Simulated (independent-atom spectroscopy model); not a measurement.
**X-ray reflectivity of ZnSe / AlAs / GaN**

Calculated: specular X-ray reflectivity by Parratt recursion with Névot-Croce roughness and Henke factors; no beam divergence or background; θ is the grazing angle of incidence, not 2θ. Photon energy 8047.8 eV; layers from the top.

```tsv
layer	density (g/cm³)	thickness (nm)	roughness of its top (nm)
ZnSe	5.11	31.8	0.45
AlAs	3.67	6.35	0.63
GaN	6.15	substrate	0.67
```

```
θ (°)  log₁₀ R
 0.08    -0.01
 0.11    -0.01
 0.14    -0.01
 0.17    -0.02
  0.2    -0.02
 0.23    -0.03
 0.26    -0.04
 0.29    -0.09
 0.32    -0.21
 0.35    -1.06
 0.38    -0.75
 0.41    -2.49
 0.44    -1.29
 0.47    -1.37
  0.5    -2.66
 0.53    -1.91
 0.56    -1.78
 0.59    -2.41
 0.62    -2.64
 0.65    -2.25
 0.68    -2.51
 0.71    -2.90
 0.74    -2.65
 0.77    -2.77
  0.8    -3.20
 0.83    -2.91
 0.86    -2.82
 0.89    -3.29
 0.92    -3.56
 0.95    -3.01
 0.98    -3.04
 1.01    -3.73
 1.04    -3.73
 1.07    -3.21
  1.1    -3.32
 1.13    -4.04
 1.16    -3.91
 1.19    -3.50
 1.22    -3.64
 1.25    -4.21
```

The reflectivity stays below one half from 0.35° on. Away from its ends the grid shows 9 minima deeper than 0.02 in log₁₀ R, and log₁₀ R is -4.2 at 1.25°. Above the critical angle this step would barely resolve the fastest fringes.
